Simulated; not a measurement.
Ba2ZnN2 in space group I4/mmm (No. 139; Ba on 4e, Zn on 2a, N on 4e) is relaxed with PBE in a plane-wave PAW code. What lattice parameters of the conventional cell result?

a = 4.200 Å, c = 12.957 Å.

Give the free coordinates with the occupied sites.

In one choice of origin and axes:

| atom | site | symmetry | x | y | z |
|---|---|---|---|---|---|
| Ba | 4e | 4mm | 0.0000 | 0.0000 | 0.3439 |
| Zn | 2a | 4/mmm | 0.0000 | 0.0000 | 0.0000 |
| N | 4e | 4mm | 0.0000 | 0.0000 | 0.1419 |

Is it a metal or does it have a gap at this level?

A gap of 0.54 eV, indirect.

The workflow started from a Materials Project entry (that database holds measured and hypothetical structures alike); the Crystallography Open Database files this formula in space group No. 139, but the cells were not matched. Whether it is the stable phase at ambient conditions was not checked. Symmetry was held in the PBE relaxation; whether a distortion lowers the energy is not shown. Spin–orbit coupling is left out wherever it is not named.

Potentials: the later of the program's two PAW sets.
